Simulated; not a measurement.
Here is the system:

In₃Ru:
Space group P4₂/mnm (No. 136); a = b = 7.087 Å, c = 7.365 Å, α = β = γ = 90.00°

| atom | site | symmetry | x | y | z |
|---|---|---|---|---|---|
| In | 8j | ..m | 0.1560 | 0.1560 | 0.2631 |
| In | 4c | 2/m.. | 0.0000 | 0.5000 | 0.0000 |
| Ru | 4f | m.2m | 0.3450 | 0.3450 | 0.0000 |

This is the PBE-relaxed structure.

All from the unnamed program at the PBE level (PAW), unless another level is named. Estimate the band gap.

0.24 eV (indirect).

Next, the smallest direct gap on the standard path?

0.60 eV.

What about the valence-band maximum?

on the A–Z line, 12 % of the way from A.

Space group P4_2/mnm. The workflow started from a Materials Project entry (that database holds measured and hypothetical structures alike); the Crystallography Open Database copy checked does not list it. Its standing as an ambient phase is unchecked. The cell was relaxed with PBE under the symmetry of its start; whether a distortion lowers the energy is not shown. No spin polarisation was allowed. Spin–orbit coupling is left out wherever it is not named.

Potentials: the earlier of the program's two PAW sets.
